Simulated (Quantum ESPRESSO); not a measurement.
Field gradients of BaBrF from the PAW reconstruction of the field gradient on a scalar-relativistic PBE ground state (a modified build of Quantum ESPRESSO, JTH datasets), 22.5 Ha, k-mesh 5×5×3 through Γ:

```
BaBrF
1.0
    4.50800     0.00000     0.00000
    0.00000     4.50800     0.00000
    0.00000     0.00000     7.44100
Ba Br F
2 2 2
Direct
  0.50000   0.00000   0.19399
  0.00000   0.50000   0.80601
  0.50000   0.00000   0.64737
  0.00000   0.50000   0.35263
  0.00000   0.00000   0.00000
  0.50000   0.50000   0.00000
```
The cell was made here from an entry of the Crystallography Open Database (unchecked): atoms relaxed with PBE in the measured cell (PBE without dispersion, pw.x of Quantum ESPRESSO, symmetry kept).  Stability against distortions was not tested.

Vzz is the sum of three terms, each taken along its main axis: the smooth valence density, the ions (nucleus and frozen core) with the augmentation charges of all other spheres, and the all-electron minus smooth density in the atom's own sphere. The split hangs on the datasets.  Cores are frozen. Against all-electron runs on small test molecules, this scheme's |Vzz| missed by −5 % on Br. Ba had no test against all-electron runs. Spin–orbit coupling is left out, a limit on Ba.

```csv
site,smooth valence density,ions and other spheres,own sphere,Vzz (a.u.)
"Ba (atoms 1, 2)",0.048,-0.046,___,___
"Br (atoms 3, 4)",-0.072,0.067,___,___
```

Problem. What belongs in the gaps?

Solution. 
- Ba (atoms 1, 2), own sphere: 0.230
- Ba (atoms 1, 2), Vzz (a.u.): 0.232
- Br (atoms 3, 4), own sphere: -0.176
- Br (atoms 3, 4), Vzz (a.u.): -0.180
